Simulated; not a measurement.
HfRh:
```xyz
2
Lattice="3.2739 0.0000 0.0000 0.0000 3.2739 0.0000 0.0000 0.0000 3.2739" Properties=species:S:1:pos:R:3 pbc="T T T"
Rh     1.6370     1.6370     1.6370
Hf     0.0000     0.0000     0.0000
```

Relaxed with PBE. Special points in fractions of this cell's reciprocal vectors: Γ (0.000, 0.000, 0.000); X (0.000, 0.500, 0.000); M (0.500, 0.500, 0.000); R (0.500, 0.500, 0.500).

Task: List the band energies nearest the Fermi level at these points for DFT-PBE with PAW potentials.

Result: In eV from the Fermi level; about four levels below and three above (degenerate sets whole), none deeper than 8.9 eV; points with the same levels are listed once.

```csv
k,below,above
Γ,-5.08 -5.08 -2.42 -2.42 -2.42,1.28 1.28 4.83 4.83 4.83
X,-2.57 -2.57 -1.88 -1.08,0.01 1.10 1.10
M,-3.63 -3.63 -1.11 -0.27,0.67 0.67 1.95
R,-2.13 -2.13 -2.13 -1.05 -1.05,5.63 5.63 5.74
```

Space group Pm-3m (CsCl type). The workflow started from an entry of the Crystallography Open Database (COD). Its standing as an ambient phase is unchecked. Symmetry was held in the PBE relaxation; its stability against distortions is not shown here. The run is not spin-polarised. Scalar-relativistic: spin–orbit coupling is off unless named, which matters more the heavier the elements.

Potentials: the later of the program's two PAW sets.
